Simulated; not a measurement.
## Scan of one atom of the cell for GeTe (alpha-GeTe type, space group R3m)

Relaxed GeTe (alpha-GeTe type, space group R3m):

```
GeTe
1.0
    4.22663     2.44024     7.27983
   -2.11331     1.22012     3.63992
    0.00000    -2.44024     3.63992
Ge Te
2 2
Direct
  0.11712   0.23423   0.23423
  0.61712   0.23423   0.23423
  0.38288   0.76577   0.76577
  0.88288   0.76577   0.76577
```

In this cell atom 3 (Te, nearest neighbour Ge at 2.852 Å; its periodic images, 4.2 Å or more away, move with it) is moved by s along Cartesian [111], unit vector (0.577, 0.577, 0.577); all other atoms and the cell stay fixed.

The numbers are results of PBE (plane waves to 420 eV, PAW, scalar-relativistic), not measurements. k mesh 4×8×8 (Γ-centred), Fermi-Dirac smearing 0.05 eV. Energies are smeared free energies. Stress and pressure are positive under compression. F∥ is the force on the atom along that direction. F⊥ is the part of the force across the line. GeTe was relaxed with its symmetry unable to fall. Spin-orbit coupling is left out, though Te is heavy. The zero of ΔE is the undisplaced structure.

```json
[
 {"s (Å)": "-0.570", "ΔE (meV/cell)": "507", "F∥ (eV/Å)": "1.640", "P (GPa)": "0.94", "|F⊥| (eV/Å)": "0.310"},
 {"s (Å)": "-0.456", "ΔE (meV/cell)": "337", "F∥ (eV/Å)": "1.346", "P (GPa)": "0.38", "|F⊥| (eV/Å)": "0.221"},
 {"s (Å)": "-0.342", "ΔE (meV/cell)": "200", "F∥ (eV/Å)": "1.067", "P (GPa)": "-0.01", "|F⊥| (eV/Å)": "0.136"},
 {"s (Å)": "-0.228", "ΔE (meV/cell)": "95", "F∥ (eV/Å)": "0.772", "P (GPa)": "-0.20", "|F⊥| (eV/Å)": "0.069"},
 {"s (Å)": "-0.114", "ΔE (meV/cell)": "26", "F∥ (eV/Å)": "0.428", "P (GPa)": "-0.20", "|F⊥| (eV/Å)": "0.031"},
 {"s (Å)": "0.000", "ΔE (meV/cell)": "0", "F∥ (eV/Å)": "0.008", "P (GPa)": "0.00", "|F⊥| (eV/Å)": "0.012"},
 {"s (Å)": "0.114", "ΔE (meV/cell)": "27", "F∥ (eV/Å)": "-0.504", "P (GPa)": "0.42", "|F⊥| (eV/Å)": "0.027"},
 {"s (Å)": "0.228", "ΔE (meV/cell)": "119", "F∥ (eV/Å)": "-1.115", "P (GPa)": "1.05", "|F⊥| (eV/Å)": "0.108"},
 {"s (Å)": "0.342", "ΔE (meV/cell)": "285", "F∥ (eV/Å)": "-1.826", "P (GPa)": "1.91", "|F⊥| (eV/Å)": "0.258"},
 {"s (Å)": "0.456", "ΔE (meV/cell)": "538", "F∥ (eV/Å)": "-2.628", "P (GPa)": "3.02", "|F⊥| (eV/Å)": "0.507"},
 {"s (Å)": "0.570", "ΔE (meV/cell)": "888", "F∥ (eV/Å)": "-3.509", "P (GPa)": "4.38", "|F⊥| (eV/Å)": "0.899"}
]
```

Key numbers:

The energy at s = 0.570 Å is 888 meV/cell. The force along the line at s = -0.570 Å comes out as 1.64 eV/Å and the force constant k = d²E/ds² at s = 0 (finite differences) is 4.07 eV/Å². Symmetry of the curve: not even: the positive side lies higher at ±0.570 Å. Shape of the curve: a single well with its minimum at or next to zero displacement. Harmonic estimate at the positive end of the scan: ½ks² = 661 meV/cell against the computed 888 meV/cell, so the well is stiffer than harmonic there.

The 11 points together took around 8 core-minutes (rough).

(A displaced cell: forces are minus the slopes of the energy, force constants its curvatures, and phonons follow from these.)
